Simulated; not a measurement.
# How the vibrations of WC change with volume

The calculation used DFT LDA, scalar-relativistic, plane waves, PAW. Cutoff 420 eV, 18×18×14 k-points (Γ-centred), Fermi-Dirac smearing of 0.15 eV. No spin polarisation. Phonons by linear response, acoustic sum rule imposed.

Relaxed structure:
```
W C
1.0
     2.88461    0.00000    0.00000
    -1.44231    2.49815    0.00000
     0.00000    0.00000    2.81127
W C
1 1
Cartesian
  0.0000 0.0000 0.0000
  1.4423 0.8327 1.4056
```

In a metal, frequencies depend on the k mesh and the smearing, soft modes most. Spin–orbit coupling is left out, which can shift energies with elements as heavy as these.

Cells at 0.98 and 1.02 times the equilibrium volume were relaxed in shape and atoms as far as symmetry leaves them free; γ = −d ln ν / d ln V, modes matched by rank.

Q: Give the optical frequencies at Γ (cm⁻¹) at the three volumes and the mode Grüneisen parameters.

A:
| 0.98 V | V | 1.02 V | γ | degeneracy |
| --- | --- | --- | --- | --- |
| 627 | 600 | 574 | 2.22 | 1 |
| 651 | 631 | 612 | 1.56 | 2 |

Q: What pressures hold the two strained cells, and what bulk modulus follows?

A: 8.87 GPa at 0.98 V and -7.99 GPa at 1.02 V, so B = −dP/d ln V ≈ 421 GPa.

Cost: 6 runs of about 2.1 core-minutes in all, on AMD EPYC 9R45 (Zen 5) (shared hosts).